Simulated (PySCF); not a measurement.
## Data sheet of CH4Br2Ge (SMILES [CH3][GeH]([Br])[Br])

| quantity | value | level | conditions |
|---|---|---|---|
| dipole moment | 2.65 D | CAM-B3LYP/def2-TZVP, PySCF | [1] |
| dipole moment | 2.51 D | PBE/def2-TZVP, PySCF | [1] |
| highest occupied level | -9.61 eV | CAM-B3LYP/def2-TZVP, PySCF | [1] |
| highest occupied level | -7.04 eV | PBE/def2-TZVP, PySCF | [1] |
| mean static polarisability | 81.2 bohr³ | CAM-B3LYP/def2-TZVP, PySCF | [1] |
| mean static polarisability | 84.6 bohr³ | PBE/def2-TZVP, PySCF | [1] |
| orbital gap | 9.45 eV | CAM-B3LYP/def2-TZVP, PySCF | [1] |
| orbital gap | 4.98 eV | PBE/def2-TZVP, PySCF | [1] |

[1] gas phase, geometry B3LYP-D3(BJ)/def2-SVP.

Read each number with its level of theory.
